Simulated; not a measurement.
# How far is this BP from the hull?

Theory: DFT PBE, scalar-relativistic, plane waves, PAW. All cells share a 420 eV cutoff and Γ-centred k meshes spaced at most about 0.3 Å⁻¹ (2π included). No spin polarisation.

Energies over the elements count from the elements' standard structures at the same level, with no fitted energy shifts. The references include black phosphorus.

All energies are static (0 K, no zero-point motion). The reference form of P is held partly by dispersion forces, which this level lacks.

The competitors are the elements and 2 reference phases of this chemical system (from databases or known types: B6P, BP), relaxed at the same level; other known phases may be missing.

The candidate was reached from: 3-, 4-connected net, elements by coordination.

Space group Fdd2 (No. 43). a = 6.410 Å, b = 10.866 Å, c = 6.423 Å, α = 90.00°, β = 90.00°, γ = 90.00°
```tsv
atom	site	symmetry	x	y	z
B	16b	1	0.1266	0.4675	0.6887
P	16b	1	0.0886	0.2883	0.7212
```

Q: Is it stable, and against what?

A: Not the lowest form: another structure of the same formula lies lower. Its formation energy is -0.069 eV/atom. The lowest competing phase at this composition is this:

```
phase      space group             source  share of atoms  ΔE_f (eV/atom)
   BP  F-43m (No. 216)  Materials Project          1.0000          -0.429
```

The candidate lies 0.36 eV/atom above this phase. The candidate matches no cell in the subsets of the Crystallography Open Database and the Materials Project at hand. The margin is far too high for a likely synthesis. It holds B–B pairs (shortest 1.77 Å) and P–P pairs (shortest 2.23 Å).
